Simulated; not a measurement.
**PaGe (space group Fm-3m, from a cell of ThGe)**

The computed numbers are results of PBEsol, scalar-relativistic (collinear spin) in a plane-wave PAW code at 420 eV, Γ-centred 10×10×10 mesh, 0.05 eV Gaussian smearing; PAW files: the program's generated set soft_2.

```xyz
2
Lattice="0.0000 2.8888 2.8888 2.8888 0.0000 2.8888 2.8888 2.8888 0.0000" Properties=species:S:1:pos:R:3 pbc="T T T"
Pa    2.8888    2.8888    2.8888
Ge    0.0000    0.0000    0.0000
```

The start was a prototype's sites filled with these elements, not a measured cell.

Magnetic state: non-magnetic, site spin moments none.

Cell and atoms are those of this level's equilibrium.

Path: Γ–X–U | K–Γ–L–W–X, with Γ = (0.000, 0.000, 0.000), X = (0.500, 0.000, 0.500), U = (0.625, 0.250, 0.625), K = (0.375, 0.375, 0.750), L = (0.500, 0.500, 0.500), W = (0.500, 0.250, 0.750) in reciprocal vectors of the calculation's cell.

Problem. Is it a metal or an insulator, and if it has a gap, where are the band edges on this path?

Solution. A metal: bands cross the Fermi level.

Levels between -3 and 5 eV from the Fermi level at the path's named points (both spins alike):
| point | below E_F (eV) | above E_F (eV) |
| --- | --- | --- |
| Γ | -0.70 -0.70 -0.70 | 0.22 0.75 0.75 0.75 1.16 1.16 1.16 2.09 2.09 4.58 4.58 4.58 |
| X | -1.46 -0.50 -0.49 -0.49 | 0.60 0.76 0.81 0.81 1.04 3.28 3.28 3.66 |
| U and K | -2.22 -1.08 -0.90 -0.24 | 0.55 0.64 0.82 0.85 1.04 1.52 2.83 4.60 |
| L | -2.00 -2.00 | 0.30 0.48 0.48 0.93 0.93 1.12 1.19 4.09 4.09 4.83 |
| W | -2.27 -1.16 -1.16 | 0.28 0.28 0.74 0.74 0.92 1.04 1.37 4.30 4.30 4.77 |

The calculation's cell holds 27 valence electrons, an odd number. Without magnetic order each band takes two, so one stays part-filled and the crystal must be a metal. (Only strong correlation, outside this picture, could make a Mott insulator of it.)

Spin–orbit coupling, which matters for such heavy elements, is left out. The starting moments died out; a magnetic state reached from other starts isn't excluded.

Timing: the run behind this (2 atoms in its input, 2 SCF iterations) took 7.2 s on 4 threads (processor not recorded). The command was `dft run input.yaml --threads 4 --pin off --max-ram 4096MiB --backend cpu --events-out ev --progress --plain --runs-dir out`. The program was a development build.
